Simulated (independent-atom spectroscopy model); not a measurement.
## SrLaNiO₄: ion backscattering

Material: SrLaNiO₄, density 6.228 g/cm³ (from a DFT-relaxed cell). Calculated for a thin film: kinematic factor at the mean atomic weight, Rutherford cross section in the laboratory frame with L'Ecuyer screening, area = atoms × cross section. Energy loss, isotope splitting and nuclear resonances are left out, resolution is ideal, and atoms about as light as the ion give no peak.

Conditions: 2 MeV ⁴He ions, scattering angle 170°.

| energy (keV) | assignment | relative intensity | kinematic factor | cross section (b/sr) |
| --- | --- | --- | --- | --- |
| 725 | O | 7.0 | 0.3625 | 0.0741 |
| 1525 | Ni | 24.1 | 0.7625 | 1.02 |
| 1668 | Sr | 44.5 | 0.8340 | 1.88 |
| 1784 | La | 100.0 | 0.8919 | 4.22 |

Task: How do the shares of the listed intensity compare with the atomic fractions?

Result: La: 56.9 % of the intensity, 14.3 % of the atoms; Sr: 25.4 % of the intensity, 14.3 % of the atoms; Ni: 13.7 % of the intensity, 14.3 % of the atoms; O: 4.0 % of the intensity, 57.1 % of the atoms. The Rutherford cross section grows roughly as Z².
